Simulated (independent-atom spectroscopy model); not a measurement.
Simulated survey. Each area is atoms × Dirac-Hartree-Slater cross section × dipole angular factor (unpolarised light) × TPP-2M mean free path, with flat transmission and tabulated elemental binding energies, so there are no chemical shifts. The TPP-2M gap parameter is set to 0, which shortens the paths if the solid is an insulator. Listed are full shells bound by more than 14 eV, with kinetic energy above 150 eV and area above 1 % of the strongest (a doublet is listed only if both partners pass the cuts on binding and kinetic energy, and then whole if its stronger partner passes 1 %); Auger lines and the 2s levels of N, O and F are left out, and shallow levels are bands in real solids. Conditions: photon energy 1486.7 eV, 54.7° between source and analyser; density 7.649 g/cm³.

Q: Every element of the compound shows at least one peak. Which elements are present, and in what ratio?

| binding energy (eV) | relative intensity |
| --- | --- |
| 22.3 | 4.3 |
| 37.4 | 1.5 |
| 58.3 | 8.4 |
| 63.7 | 4.3 |
| 97.0 | 3.9 |
| 115.1 | 44.5 |
| 217.6 | 17.8 |
| 236.3 | 8.5 |
| 304.5 | 6.9 |
| 368.3 | 53.5 |
| 374.0 | 36.8 |
| 573.0 | 35.8 |
| 603.8 | 17.4 |
| 719.0 | 11.6 |
| 928.8 | 100.0 |
| 948.3 | 67.3 |

In this model the signal per atom, relative to the largest, is 1.00 for the peak at 928.8, 0.535 for the peak at 368.3.

A: PrAg. Assignments: 22.3 Pr 5p, 37.4 Pr 5s, 58.3 Ag 4p3/2, 63.7 Ag 4p1/2, 97.0 Ag 4s, 115.1 Pr 4d, 217.6 Pr 4p3/2, 236.3 Pr 4p1/2, 304.5 Pr 4s, 368.3 Ag 3d5/2, 374.0 Ag 3d3/2, 573.0 Ag 3p3/2, 603.8 Ag 3p1/2, 719.0 Ag 3s, 928.8 Pr 3d5/2, 948.3 Pr 3d3/2. Intensity over signal per atom gives Pr 100.0/1.00 ≈ 100, Ag 53.5/0.535 ≈ 100, in the ratio 1 : 1.
